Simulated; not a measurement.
In the unnamed program at the PBEsol level (PAW), WO$_{3}$ in the ReO3 type structure (Pm-3m) relaxes to a = 3.800 Å. W has 6 nearest neighbours from 1.90 Å (octahedral); O has 2 nearest neighbours from 1.90 Å (linear). Against the elements it lies at -2.13 eV/atom, with no fitted shifts.

It is gapped at this level: 0.59 eV (indirect). The valence maximum lies at R and the conduction minimum at Γ. The screened hybrid HSE06 puts the gap at 1.72 eV. Gap from PBEsol with spin–orbit coupling: 0.40 eV.

An equation-of-state fit gives a bulk modulus of 247 GPa. The relaxed-ion elastic constants in GPa are C11 = 650, C12 = 46.2, C44 = 69.9. The elastic constants imply a Debye temperature near 600 K. Perturbation theory gives ε∞ = 9.20. Born charges are W +13.22, O -4.41 e. The phonon dispersion is unstable, down to 305i cm⁻¹. Without the LO–TO term the highest mode at Γ lies at 570 cm⁻¹.

The first step of the workflow began from a Materials Project structure, measured or hypothetical; the Crystallography Open Database copy checked does not list it. COD files the formula under space group No. 2, 14, 62, 129, 130, 191. Its standing as an ambient phase is unchecked. The PBEsol relaxation kept the symmetry of its start. No spin polarisation was allowed. No Hubbard U is applied. The references are the lowest solids computed at this level, not always the standard phases (solids in place of the gases). Scalar-relativistic: spin–orbit coupling is off unless named, which matters more the heavier the elements.

Potentials: the earlier of the program's two PAW sets. The files were generated under PBE; for other functionals the program regenerates the frozen cores, and for LDA and PBEsol the local potential too.
